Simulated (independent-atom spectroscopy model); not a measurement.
**X-ray reflectivity of WS₂ / ZnO / MgO**

Calculated: specular X-ray reflectivity by Parratt recursion with Névot-Croce roughness and Henke factors; no beam divergence or background; θ is the grazing angle of incidence, not 2θ. Photon energy 8047.8 eV; layers from the top.

```
layer  density (g/cm³)  thickness (nm)  roughness of its top (nm)
  WS₂             6.62            8.06                       0.43
  ZnO             4.81            50.1                       0.38
  MgO             3.58       substrate                        0.8
```

(θ (°), log₁₀ R): (0.070, -0.01), (0.090, -0.02), (0.110, -0.02), (0.130, -0.02), (0.150, -0.03), (0.170, -0.03), (0.190, -0.04), (0.210, -0.05), (0.230, -0.06), (0.250, -0.07), (0.270, -0.08), (0.290, -0.11), (0.310, -0.35), (0.330, -0.47), (0.350, -0.57), (0.370, -0.74), (0.390, -0.85), (0.410, -0.91), (0.430, -1.15), (0.450, -1.17), (0.470, -1.31), (0.490, -1.55), (0.510, -1.56), (0.530, -1.70), (0.550, -1.98), (0.570, -2.00), (0.590, -2.09), (0.610, -2.39), (0.630, -2.40), (0.650, -2.38), (0.670, -2.61), (0.690, -2.64), (0.710, -2.51), (0.730, -2.62), (0.750, -2.71), (0.770, -2.58), (0.790, -2.58), (0.810, -2.71), (0.830, -2.69), (0.850, -2.63), (0.870, -2.72), (0.890, -2.83), (0.910, -2.80), (0.930, -2.81), (0.950, -2.96), (0.970, -3.04), (0.990, -3.02), (1.010, -3.11), (1.030, -3.29), (1.050, -3.34)

The reflectivity stays below one half from 0.31° on. Away from its ends the grid shows 5 minima deeper than 0.02 in log₁₀ R, and log₁₀ R is -3.3 at 1.05°. Above the critical angle this step would barely resolve the fastest fringes.
